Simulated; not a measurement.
Data:

MnSi:
```
MnSi
1.0
    4.55600     0.00000     0.00000
    0.00000     4.55600     0.00000
    0.00000     0.00000     4.55600
Mn Si
4 4
Direct
  0.13907   0.13907   0.13907
  0.36093   0.86093   0.63907
  0.63907   0.36093   0.86093
  0.86093   0.63907   0.36093
  0.84529   0.84529   0.84529
  0.65471   0.15471   0.34529
  0.34529   0.65471   0.15471
  0.15471   0.34529   0.65471
```
The run is spin-polarised.

This is the r²SCAN-relaxed structure.

### Question
All from the unnamed program at the r²SCAN level (PAW), unless another level is named. Predict the magnetic order.

### Answer
ferromagnetic.

### Question
Give the Bader charges.

### Answer
Mn +0.19, Si -0.19 e.

Space group P2_13. The r²SCAN relaxation kept the symmetry of its start. The final state is ferromagnetic, chosen from 4 collinear starts compared on coarse meshes (ties went to the first, and starts can fall back to one state), not a proven ground state. Textbook magnetic order: helical. Other orbital occupations within this spin state were not tried. For itinerant 3d metals, meta-GGAs of the SCAN family and hybrids are commonly reported to give too large moments.

Potentials: the later of the program's two PAW sets.
